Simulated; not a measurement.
Input file for the program:

Input:
```yaml
crystal:
  lattice:
    - [4.0647809776, 0.0, 0.0]
    - [0.0, 4.0647809776, 0.0]
    - [0.0, 0.0, 4.0647809776]
  atoms:
    - { symbol: Tl, position: [0.0, 0.0, 0.0] }
    - { symbol: I, position: [0.5, 0.5, 0.5] }
kpoints:
  mp_grid: { grid: [7, 7, 7] }
basis: { xc_grid: 2 }
hamiltonian:
  xc: lda
  pseudopotentials: { kind: paw }
scf:
  occupations: { method: gaussian, width: 0.01 }
relax:
  f_tol: 0.002
  max_steps: 60
  cell: { stress_tol: 0.008 }
output: { eigenvalues: true }
```

Output (shortened):

```
Pseudopotential: Tl, paw, valence charge 13
Pseudopotential: I, paw, valence charge 17
Functional definition: SPW92
Crystal: 2 atoms, lattice volume = 67.160 Å³
Basis set: ecut = 420 eV, 1357 PW (Γ), exchange–correlation on 60×60×60 points (8 copies of the dense FFT grid, shifted against one another)
Bands: 19, of which v1, the nominal top of the filled ones, is band 15 counted from 1 (14 counted from 0)
Symmetry: 48 space group operations
Space group: Pm-3m (ITA 221), of the structure as read, at distance tolerance 4.1e-5 Å
k-points: 20 of 343
SCF iter   1: F=—  HF=-18503.524572 eV  |F-HF|=—  |Δ(HF+E_count)|=         —  Δρ=4.54e-3  dr2=1.12e-2  ethr=1.77e-3  ⟨swp⟩=7.2  Hψ=2061  notcnv=0
preconditioner: auto → Resta (q_TF=auto, 2.385 Å⁻¹)
SCF iter   2: F=—  HF=-18503.519287 eV  |F-HF|=—  |Δ(HF+E_count)|=   5.29e-3  Δρ=2.29e-3  dr2=2.80e-3  ethr=3.73e-5  ⟨swp⟩=2.1  Hψ=798  notcnv=0
SCF iter   3: F=—  HF=-18503.518573 eV  |F-HF|=—  |Δ(HF+E_count)|=   7.14e-4  Δρ=4.09e-4  dr2=1.08e-4  ethr=9.35e-6  ⟨swp⟩=3.0  Hψ=697  notcnv=0
SCF iter   4: F=—  HF=-18503.518536 eV  |F-HF|=—  |Δ(HF+E_count)|=   3.71e-5  Δρ=1.27e-4  dr2=1.59e-5  ethr=3.59e-7  ⟨swp⟩=2.0  Hψ=680  notcnv=0
SCF iter   5: F=—  HF=-18503.518530 eV  |F-HF|=—  |Δ(HF+E_count)|=   6.05e-6  Δρ=2.63e-5  dr2=4.26e-7  ethr=5.31e-8  ⟨swp⟩=2.3  Hψ=523  notcnv=0
SCF iter   6: F=-18503.518530 eV  HF=-18503.518530 eV  |F-HF|=3.39e-8  |Δ(HF+E_count)|=   6.37e-8  Δρ=7.48e-6  dr2=3.55e-8  ethr=3.33e-10  ⟨swp⟩=7.0  Hψ=1802  notcnv=0
SCF 1 converged in 6 iterations: F = -18503.518530 eV  dr2 = 3.55e-8
relax step   1: F+E_penalty+E_count = -18503.51852981 eV  Δ(F+E_penalty+E_count) = +0.000e0 eV  max|allowed force component| = 0.0 eV/Å  Δτ_max = 0.0000 Å  P = -0.039 GPa  Ω = 67.160 Å³  (6 SCF iters, dr2 threshold 1.00e-7 eV, accepted)
Crystal: 2 atoms, lattice volume = 67.094 Å³
iter 1 solved again at ethr=8.11e-9 eV; its pass at ethr=3.10e-3 eV (dr2=2.43e-6 eV) is discarded
SCF iter   1: F=—  HF=-18503.518555 eV  |F-HF|=—  |Δ(HF+E_count)|=         —  Δρ=3.26e-5  dr2=2.38e-6  ethr=8.11e-9  ⟨swp⟩=2.7  Hψ=2281  notcnv=0
preconditioner: auto → Resta (q_TF=auto, 2.386 Å⁻¹)
SCF iter   2: F=—  HF=-18503.518554 eV  |F-HF|=—  |Δ(HF+E_count)|=   7.41e-7  Δρ=1.62e-5  dr2=5.15e-7  ethr=7.94e-9  ⟨swp⟩=1.7  Hψ=399  notcnv=0
SCF iter   3: F=—  HF=-18503.518554 eV  |F-HF|=—  |Δ(HF+E_count)|=   1.98e-7  Δρ=4.41e-6  dr2=1.81e-8  ethr=1.72e-9  ⟨swp⟩=2.0  Hψ=446  notcnv=0
SCF iter   4: F=-18503.518554 eV  HF=-18503.518554 eV  |F-HF|=4.11e-10  |Δ(HF+E_count)|=   3.11e-9  Δρ=1.19e-6  dr2=1.11e-9  ethr=1.29e-11  ⟨swp⟩=5.8  Hψ=1595  notcnv=0
SCF 2 converged in 4 iterations: F = -18503.518554 eV  dr2 = 1.11e-9
relax step   2: F+E_penalty+E_count = -18503.51855389 eV  Δ(F+E_penalty+E_count) = -2.408e-5 eV  max|allowed force component| = 0.0 eV/Å  Δτ_max = 0.0000 Å  P = -0.012 GPa  Ω = 67.094 Å³  energy of the carried Pulay correction = +1.352e-5 eV  (4 SCF iters, …
Crystal: 2 atoms, lattice volume = 67.066 Å³
iter 1 solved again at ethr=1.45e-9 eV; its pass at ethr=3.10e-3 eV (dr2=4.35e-7 eV) is discarded
SCF iter   1: F=—  HF=-18503.518561 eV  |F-HF|=—  |Δ(HF+E_count)|=         —  Δρ=1.40e-5  dr2=4.36e-7  ethr=1.45e-9  ⟨swp⟩=2.7  Hψ=2281  notcnv=0
preconditioner: auto → Resta (q_TF=auto, 2.386 Å⁻¹)
SCF iter   2: F=—  HF=-18503.518560 eV  |F-HF|=—  |Δ(HF+E_count)|=   1.35e-7  Δρ=6.77e-6  dr2=8.81e-8  ethr=1.45e-9  ⟨swp⟩=1.8  Hψ=405  notcnv=0
SCF iter   3: F=—  HF=-18503.518560 eV  |F-HF|=—  |Δ(HF+E_count)|=   3.30e-8  Δρ=1.95e-6  dr2=3.61e-9  ethr=2.94e-10  ⟨swp⟩=2.0  Hψ=446  notcnv=0
SCF iter   4: F=-18503.518560 eV  HF=-18503.518560 eV  |F-HF|=6.91e-11  |Δ(HF+E_count)|=  7.86e-10  Δρ=5.02e-7  dr2=2.14e-10  ethr=1.11e-12  ⟨swp⟩=6.0  Hψ=1629  notcnv=0
SCF 3 converged in 4 iterations: F = -18503.518560 eV  dr2 = 2.14e-10
relax step   3: F+E_penalty+E_count = -18503.51856046 eV  Δ(F+E_penalty+E_count) = -6.569e-6 eV  max|allowed force component| = 0.0 eV/Å  Δτ_max = 0.0000 Å  P = +0.000 GPa  Ω = 67.066 Å³  energy of the carried Pulay correction = +1.911e-5 eV  (4 SCF iters, …
Crystal: 2 atoms, lattice volume = 67.066 Å³
iter 1 solved again at ethr=1.85e-7 eV; its pass at ethr=3.10e-3 eV (dr2=5.55e-5 eV) is discarded
SCF iter   1: F=—  HF=-18503.518536 eV  |F-HF|=—  |Δ(HF+E_count)|=         —  Δρ=1.73e-6  dr2=6.19e-10  ethr=1.85e-7  ⟨swp⟩=3.0  Hψ=3143  notcnv=0
preconditioner: auto → Resta (q_TF=auto, 2.386 Å⁻¹)
SCF iter   2: F=—  HF=-18503.518541 eV  |F-HF|=—  |Δ(HF+E_count)|=   5.13e-6  Δρ=1.06e-6  dr2=1.69e-10  ethr=2.06e-12  ⟨swp⟩=4.2  Hψ=1006  notcnv=0
SCF iter   3: F=—  HF=-18503.518541 eV  |F-HF|=—  |Δ(HF+E_count)|=  7.28e-12  Δρ=3.38e-7  dr2=2.42e-11  ethr=5.65e-13 (applied; sched 1.00e-12)  ⟨swp⟩=2.0  Hψ=652  notcnv=0
SCF iter   4: F=—  HF=-18503.518541 eV  |F-HF|=—  |Δ(HF+E_count)|=  3.64e-12  Δρ=6.01e-8  dr2=1.99e-12  ethr=8.08e-14 (applied; sched 1.00e-12)  ⟨swp⟩=1.2  Hψ=385  notcnv=0
SCF iter   5: F=-18503.518541 eV  HF=-18503.518541 eV  |F-HF|=3.64e-12  |Δ(HF+E_count)|=  7.28e-12  Δρ=1.86e-8  dr2=1.90e-13  ethr=1.00e-12  ⟨swp⟩=5.3  Hψ=1386  notcnv=0
SCF 4 converged in 5 iterations: F = -18503.518541 eV  dr2 = 1.90e-13
relax step   4: F+E_penalty+E_count = -18503.51854069 eV  Δ(F+E_penalty+E_count) = +1.976e-5 eV  max|allowed force component| = 0.0 eV/Å  Δτ_max = 0.0000 Å  P = +0.000 GPa  Ω = 67.066 Å³  stress off target by 5.13e-5 GPa  SCF on the basis re-selected at this …
basis re-selected at this cell: Δ(F+E_penalty+E_count) = +1.976e-5 eV, ΔP = +0.000 GPa vs the last step
the relaxation is at rest under the 48 symmetry operations that the run kept from its start: a minimum is not shown …
SCF converged after 5 iterations
Stability not checked: this state was not tested for a lower state beside it, because too few of the mixer's solves of this state at the end of the SCF gave a …
Free energy (F): -18503.518541 eV
Harris-Foulkes:  -18503.518541 eV  (|F-HF|=3.64e-12)
Internal energy: -18503.518541 eV  (E = F + TS)
E sigma→0 (E₀):  -18503.518541 eV
Fermi energy:    7.940867 eV
--- Per-component energies (eV) ---
  E_band       = -366.833044
  E_kinetic    = 522.135979
  E_local      = -2735.675017  (includes V_loc(G=0)·N_el)
  E_nonlocal   = 236.016178
  E_hartree    = 1287.025270
  E_xc         = -357.011991
  E_vxc        = -272.518952  (∫ρ·V_xc dr)
  E_paw        = -14525.711562  (= ΣΔE_a)
  E_vpaw       = -690.841898  (= ΣTr[D̂ρ^β])
  E_aug_tail   = 0.000134  (compensation charges beyond the density's cutoff)
  E_ewald      = -2930.937186
  E_core_change = 0.639654  (= ΣΔE_core)
  E_smearing   =  0.000000  (= −TS)
  E_closure    = 0.000000  (closes the sum)
  Σ components = -18503.518541   (vs F -18503.518541, Δ=0.00e0)
  [band-id]    e_kinetic+e_local+e_nonlocal+2·e_hartree+e_vxc+e_vpaw+e_augmentation_tail = -366.833034   (vs E_band -366.833044, Δ=9.52e-6)
--- Forces (eV/Å), atoms counted from 1 ---
  atom   1  Tl     0.00000000     0.00000000     0.00000000
  atom   2  I      0.00000000     0.00000000     0.00000000
  max |Σ_I F_I| component: 0.0 eV/Å
--- Stress (GPa, compression-positive) ---
        0.000051       0.000000       0.000000
        0.000000       0.000051       0.000000
        0.000000       0.000000       0.000051
  P = ⅓ Tr σ = 0.0001 GPa (0.001 kbar)
--- Band table (eV; the first three rows and the last of 20) ---
  k-point 0: bands = ["-36.6565", "-36.6565", "-36.6565", "-36.6564", "-36.6564", "-5.1114", "-3.0805", "-3.0805", "-2.9344", "-2.9344", "-2.9344", "2.6005", "5.9837", "5.9837", "5.9837", "12.7596", "12.7596", "14.0265", "14.0265"]
  k-point 1: bands = ["-36.6565", "-36.6565", "-36.6565", "-36.6563", "-36.6561", "-5.0315", "-3.0786", "-3.0582", "-2.9458", "-2.9458", "-2.9336", "2.2957", "6.0787", "6.1074", "6.1074", "12.3442", "12.8767", "13.5915", "13.5915"]
  k-point 2: bands = ["-36.6566", "-36.6566", "-36.6565", "-36.6563", "-36.6556", "-4.8359", "-3.0744", "-3.0097", "-2.9711", "-2.9711", "-2.9316", "1.6384", "6.4174", "6.4174", "6.4656", "10.6433", "12.6696", "12.6696", "13.2026"]
  k-point 19: bands = ["-36.6569", "-36.6569", "-36.6569", "-36.6547", "-36.6547", "-4.1357", "-3.0610", "-3.0610", "-2.9969", "-2.8811", "-2.8811", "3.4888", "4.9994", "5.0868", "5.0868", "8.6812", "8.6812", "9.2838", "19.3445"]
--- Relaxed structure (3 steps of the walk, 3 accepted, 1 SCFs on fresh bases) ---
  F+E_penalty+E_count = -18503.51854069 eV   max|allowed force component| = 0.0 eV/Å   (the final SCF, on the basis selected at the relaxed cell)
  cell:  # Å, volume = 67.0662 Å³
    - [4.062884758541002, 0.0, 0.0]
    - [0.0, 4.062884758541002, 0.0]
    - [0.0, 0.0, 4.062884758541002]
  atoms:
    - { symbol: Tl, position: [0.0, 0.0, 0.0] }
    - { symbol: I, position: [0.5000000000000001, 0.5000000000000001, 0.5000000000000001] }
```

Cost: roughly 9 core-seconds on shared cores.

The first step of the workflow began from a Materials Project structure, measured or hypothetical; the Crystallography Open Database files this formula in space group No. 221, but the cells were not matched. Whether it is the stable phase at ambient conditions was not checked. The cell was relaxed with LDA under the symmetry of its start; its stability against distortions is not shown here. Scalar-relativistic: spin–orbit coupling is off unless named, which matters more the heavier the elements.

Potentials: the later of the program's two PAW sets.

The program is a plane-wave DFT code.
